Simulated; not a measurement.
A plane-wave DFT run (scalar-relativistic PAW potentials unless the input names others): input and command.

```yaml
crystal:
  lattice:
    - [4.6651756231, 0.0, 0.0]
    - [0.0, 4.6720512531, 0.0]
    - [0.0, 0.0, 9.3216712107]
  atoms:
    - { symbol: "Y", position: [0.0, 0.0, 0.247971] }
    - { symbol: "Y", position: [0.0, 0.0, 0.752029] }
    - { symbol: Al, position: [0.5, 0.5, 0.250958] }
    - { symbol: Al, position: [0.5, 0.5, 0.749042] }
    - { symbol: Al, position: [0.0, 0.5, 0.5] }
    - { symbol: Sn, position: [0.0, 0.5, 0.0] }
    - { symbol: Sn, position: [0.5, 0.0, 0.5] }
    - { symbol: Sn, position: [0.5, 0.0, 0.0] }
basis:
  ecutwfc: 420
kpoints:
  mp_grid: { grid: [8, 8, 4] }
hamiltonian:
  xc: pbesol
  hubbard: { sites: [{ species: "Y", l: d, u_eff: -5.0 }] }
scf:
  occupations: { method: gaussian, width: 0.1 }
  max_iter: 60
output:
  forces: true
  eigenvalues: true
  stress: true
```

```bash
dft run input.yaml --threads 1 --pin off --max-ram 2560MiB --backend cpu --events-out ev --progress --plain --runs-dir out
```

Abridged log:
```
Basis set: ecut = 420 eV, 3919 PW (Γ), exchange–correlation on 64×64×128 points (8 copies of the dense FFT grid, shifted against one another)
Bands: 45, of which v1, the nominal top of the filled ones, is band 37 counted from 1 (36 counted from 0)
Symmetry: 8 space group operations
k-points: 75 of 256
SCF iter   1: F=—  HF=-27033.331118 eV  |F-HF|=—  |Δ(HF+E_count)|=         —  Δρ=6.36e-2  dr2=3.30e1  ethr=3.10e-3  ⟨swp⟩=7.1  Hψ=12988  notcnv=0
SCF iter   2: F=—  HF=-27025.681635 eV  |F-HF|=—  |Δ(HF+E_count)|=    7.65e0  Δρ=1.58e-2  dr2=1.85e0  ethr=3.10e-3  ⟨swp⟩=4.3  Hψ=8087  notcnv=0  defer=130
SCF iter   3: F=—  HF=-27025.366192 eV  |F-HF|=—  |Δ(HF+E_count)|=   3.15e-1  Δρ=1.01e-2  dr2=7.88e-1  ethr=2.54e-3  ⟨swp⟩=1.4  Hψ=3967  notcnv=0  defer=135
SCF iter   4: F=—  HF=-27025.152566 eV  |F-HF|=—  |Δ(HF+E_count)|=   2.14e-1  Δρ=1.46e-3  dr2=1.16e-2  ethr=1.08e-3  ⟨swp⟩=3.3  Hψ=4923  notcnv=0  defer=153
SCF iter   5: F=—  HF=-27025.151215 eV  |F-HF|=—  |Δ(HF+E_count)|=   1.35e-3  Δρ=5.83e-4  dr2=1.63e-3  ethr=1.60e-5  ⟨swp⟩=2.4  Hψ=5263  notcnv=0  defer=149
SCF iter   6: F=—  HF=-27025.150821 eV  |F-HF|=—  |Δ(HF+E_count)|=   3.94e-4  Δρ=1.49e-4  dr2=9.19e-5  ethr=2.23e-6  ⟨swp⟩=2.0  Hψ=4242  notcnv=0  defer=149
SCF iter   7: F=—  HF=-27025.150913 eV  |F-HF|=—  |Δ(HF+E_count)|=   9.17e-5  Δρ=4.35e-5  dr2=4.70e-6  ethr=1.26e-7  ⟨swp⟩=2.0  Hψ=5390  notcnv=0  defer=149
SCF iter   8: F=—  HF=-27025.150911 eV  |F-HF|=—  |Δ(HF+E_count)|=   2.00e-6  Δρ=1.24e-5  dr2=5.18e-7  ethr=6.43e-9  ⟨swp⟩=2.0  Hψ=5366  notcnv=0  defer=149
SCF iter   9: F=-27025.150910 eV  HF=-27025.150910 eV  |F-HF|=1.90e-8  |Δ(HF+E_count)|=   1.28e-7  Δρ=2.49e-6  dr2=2.24e-8  ethr=1.37e-10  ⟨swp⟩=14.3  Hψ=17259  notcnv=0
SCF 1 converged in 9 iterations: F = -27025.150910 eV  dr2 = 2.24e-8
SCF converged after 9 iterations
Free energy (F): -27025.150910 eV
Harris-Foulkes:  -27025.150910 eV  (|F-HF|=1.90e-8)
Internal energy: -27025.133851 eV  (E = F + TS)
E sigma→0 (E₀):  -27025.142381 eV
Entropy (-TS):   -0.017059 eV (-2.132 meV/atom)
Fermi energy:    8.883774 eV
--- Forces (eV/Å), atoms counted from 1 ---
  atom   1  Y      0.00000000     0.00000000     0.11841337
  atom   2  Y      0.00000000     0.00000000    -0.11841337
  atom   3  Al     0.00000000     0.00000000     0.19255650
  atom   4  Al     0.00000000     0.00000000    -0.19255650
  atom   5  Al     0.00000000     0.00000000     0.00000000
  atom   6  Sn     0.00000000     0.00000000     0.00000000
  atom   7  Sn     0.00000000     0.00000000     0.00000000
  atom   8  Sn     0.00000000     0.00000000     0.00000000
--- Stress (GPa, compression-positive) ---
      -10.302801       0.000000       0.000000
        0.000000      -9.955189       0.000000
        0.000000       0.000000     -10.581191
  P = ⅓ Tr σ = -10.2797 GPa (-102.797 kbar)
Occupation matrices written to <dir>
```

**Question.** What should be changed?

**Answer.** The fault is an enormous or negative U (hamiltonian.hubbard: not typed → {"sites": [{"species": "Y", "l": "d", "u_eff": -5.0}]}, the first being the value of the sound run). Setting it back cures it. The run converged all the same, with an energy at zero smearing 1.2 eV/atom below the reference's (the Hamiltonian itself differs), pressure -10.28 GPa, largest force 0.193 eV/Å, no gap on the mesh, so convergence alone doesn't show that an input is right. A reference run from the same start on usual settings converged with pressure -7.36 GPa, largest force 0.216 eV/Å, no gap on the mesh.

The run took 2.1 min on 1 thread of Intel(R) Xeon(R) Processor @ 2.50GHz (Skylake/Cascade Lake) (shared host), peak memory 1.3 GiB.